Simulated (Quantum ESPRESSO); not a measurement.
```yaml
crystal:
  lattice:
    - [0.00000, 5.81777, 5.81777]
    - [5.81777, 0.00000, 5.81777]
    - [5.81777, 5.81777, 0.00000]
  atoms:
    - { symbol: Y, position: [0.62500, 0.12500, 0.62500] }
    - { symbol: Y, position: [0.62500, 0.62500, 0.62500] }
    - { symbol: Y, position: [0.12500, 0.62500, 0.62500] }
    - { symbol: Y, position: [0.62500, 0.62500, 0.12500] }
    - { symbol: Mg, position: [0.25000, 0.25000, 0.25000] }
    - { symbol: Mg, position: [0.00000, 0.00000, 0.00000] }
    - { symbol: Se, position: [0.87052, 0.87052, 0.38844] }
    - { symbol: Se, position: [0.37948, 0.86156, 0.37948] }
    - { symbol: Se, position: [0.87052, 0.87052, 0.87052] }
    - { symbol: Se, position: [0.86156, 0.37948, 0.37948] }
    - { symbol: Se, position: [0.87052, 0.38844, 0.87052] }
    - { symbol: Se, position: [0.37948, 0.37948, 0.86156] }
    - { symbol: Se, position: [0.38844, 0.87052, 0.87052] }
    - { symbol: Se, position: [0.37948, 0.37948, 0.37948] }
```
Geometry: a computed entry of the Materials Project; it was not checked against measured cells. It is Y2MgSe4 in Fd-3m; whether this form has been observed was not checked. Stability against distortions was not tested. The run has no spin polarisation.

A lattice sum over point charges, one formal value an element (Y +3, Mg +2, Se -2), with no Sternheimer factor, costs far less than a self-consistent run. Taken along the main axis of each site's self-consistent tensor, it gives:

| site | V along that axis, point charges (a.u.) |
|---|---|
| Y (atoms 1, 2, 3, 4) | 0.016 |
| Se (atoms 7, 8, 9, 10, 11, 12, …) | 0.025 |

### Question
How do the values of the PAW reconstruction of the field gradient on a scalar-relativistic PBE ground state (a modified build of Quantum ESPRESSO, JTH datasets) compare?

### Answer
| site | Vzz, PAW (a.u.) | PAW over point charges |
|---|---|---|
| Y | 0.077 | 5.0 |
| Se | 0.753 | 31 |
  Cores are frozen. Y, Se had no test against all-electron runs.
